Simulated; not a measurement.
ZnO (space group P4_2/mnm)

```xyz
8
Lattice="5.5156 0.0000 0.0000 0.0000 5.5156 0.0000 0.0000 0.0000 3.2401" Properties=species:S:1:pos:R:3 pbc="T T T"
Zn     1.0036     1.0036     1.6201
Zn     4.5120     4.5120     1.6201
Zn     1.7542     3.7614     0.0000
Zn     3.7614     1.7542     0.0000
O      4.5123     1.0034     1.6201
O      1.0034     4.5123     1.6201
O      1.7545     1.7545     0.0000
O      3.7612     3.7612     0.0000
```

The slice is a (010) plane (indices of the conventional cell) through the point (0.818, 0.818, 0.500) (fractional), spanned by u = [001] and v = [100] in vectors of this cell: u (3.24 Å) and v (5.52 Å, at 90° to u). It covers one period; positions are fractions (u, v).

Computed with PBEsol (plane waves to 420 eV, PAW, scalar-relativistic). k mesh 6×6×10. These are valence fields of a PAW run, semicore shells included where kept as valence: close to a nucleus they are smooth pseudo fields. This structure of ZnO comes from the Materials Project and wasn't matched to a measured cell, so whether it has been observed is unchecked; the measured ambient cells at hand have space group No. 186. ZnO was relaxed with its symmetry unable to fall.

Task: Around which element is the density of the lowest conduction band (whole band as if filled, smooth part) largest on this plane?

Result: O. Mean over a disc round each atom, of radius 0.45 times the shortest bond: O 0.069, Zn 0.014 e/Å³.

Task: Around which element is the density of the highest valence band (whole band, smooth part) largest on this plane?

Result: O. Mean over a disc round each atom, of radius 0.45 times the shortest bond: O 0.072, Zn 0.006 e/Å³.

Task: What is the ELF at the density minimum of the shortest Zn–O line in this plane (2.01 Å)?

Result: 0.2.

Task: Predict the map of the density of the highest valence band (whole band, smooth part) on the slice.

Result: 
```
|        ....::....      |
|..      ..::--::..      |
|        ..::--::..      |
|          ......        |
|                        |
|                        |
|                        |
|                        |
|..                      |
|--::..      ..      ..::|
|%%##--..          ..--##|
|==##++..          ..++##|
|..****::          ::****|
|@@@@==..          ..==@@|
|**==::              ::==|
|....                  ..|
|                        |
|                        |
|                        |
|          ......        |
```
Scale: ten equal steps from 0.000 (start of ' ') to 0.143 (end of '@'), in the order ' .:-=+*#%@'. Values: density of the highest valence band (whole band, smooth part) in e/Å³. The map has 12 points along u (two characters each, u = 0 at the left) and 20 along v (v = 0 in the bottom row).
